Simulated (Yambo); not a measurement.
Yambo run on a free-standing GaSe monolayer (symmetry P-6m2, slab cell 18.5 Å high). The wavefunctions are PBE (stringent potentials; pw.x of Quantum ESPRESSO, ONCV potentials, without SOC) ones on a 6×6×1 mesh (45 occupied bands); a = 3.7495 Å, b = 3.7495 Å, c = 18.5000 Å, α = 90.00°, β = 90.00°, γ = 120.00°.

Yambo input:

```
rim_cut
gw0
dyson
el_el_corr
HF_and_locXC
ppa
em1d
rim_w
RandQpts= 1000000
RandGvec= 2 Ry
CUTGeo= "slab z"
EXXRLvcs= 114 Ry
VXCRLvcs= 456 Ry
Chimod= "HARTREE"
% BndsRnXp
 27 | 236 |
%
NGsBlkXp= 8 Ry
% LongDrXp
 1.0 | 1.0 | 0.0 |
%
RandGvecW= 996 mRy
PPAPntXp= 27.2114 eV
% GbndRnge
 1 | 236 |
%
GTermKind= "none"
DysSolver= "n"
ExtendOut
% QPkrange
 1 | 1 | 45 | 46 |
 2 | 2 | 45 | 45 |
%
```

k points by index: 1 = Γ, 2 = (0, 0.167).

The o-*.qp file then holds:

```
#    K-point    Band    Eo [eV]    E [eV]    E-Eo [eV]    Vxc [eV]    Vnlxc [eV]    Sc|Eo [eV]    Sc|E [eV]    dSc/dw|Eo [eV]    Re(Z)    Im(Z)
#
    1    45    -0.089119    -0.777613    -0.688495    -12.84781    -14.93181    1.195962    1.395506    -7.884172    0.775342    -0.002632
    1    46    2.139534    2.952902    0.813368    -13.11899    -9.395114    -2.690201    -2.910512    -7.368371    0.786908    -0.002562
    2    45    0.000000    -0.663836    -0.663836    -13.19718    -15.26492    1.210578    1.403902    -7.922121    0.774505    -0.002600
```
(The two width columns are left out.) Convergence of these settings isn't established.

Geometry relaxed with PBEsol.
